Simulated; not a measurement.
A starting guess for Y2N:

```
CELL_PARAMETERS angstrom
      3.45641     0.00000     0.00000
     -1.72821     2.99334     0.00000
      0.00000     0.00000     5.57591
ATOMIC_POSITIONS crystal
  N  0.00000 0.00000 0.00000
  Y  0.33333 0.66667 0.25200
  Y  0.66667 0.33333 0.74800
```

Problem. What pressure and largest force component does the unnamed program at the PBEsol level (PAW) find here?

Solution. 1.4 GPa and 2.10 eV/Å.

Problem. Cell and atoms are relaxed under the start's symmetry. What changes?

Solution. The volume grows by 6.7 % and the energy changes by -127 meV/atom; space group P-3m1. Structure at the end of this first relaxation, on a coarse k-mesh:
```
CELL_PARAMETERS angstrom
      3.46224     0.00000     0.00000
     -1.73112     2.99839     0.00000
      0.00000     0.00000     5.92987
ATOMIC_POSITIONS crystal
  N  0.00000 0.00000 0.00000
  Y  0.33333 0.66667 0.22196
  Y  0.66667 0.33333 0.77804
```

A made-up cell: these elements were put on the sites of a structure type; neither database checked (COD, Materials Project) lists it. Whether it is the stable phase at ambient conditions was not checked. Symmetry was held in the PBEsol relaxation; its stability against distortions is not shown here. The run is not spin-polarised.

Potentials: the earlier of the program's two PAW sets. The files were generated under PBE; for other functionals the program regenerates the frozen cores, and for LDA and PBEsol the local potential too.
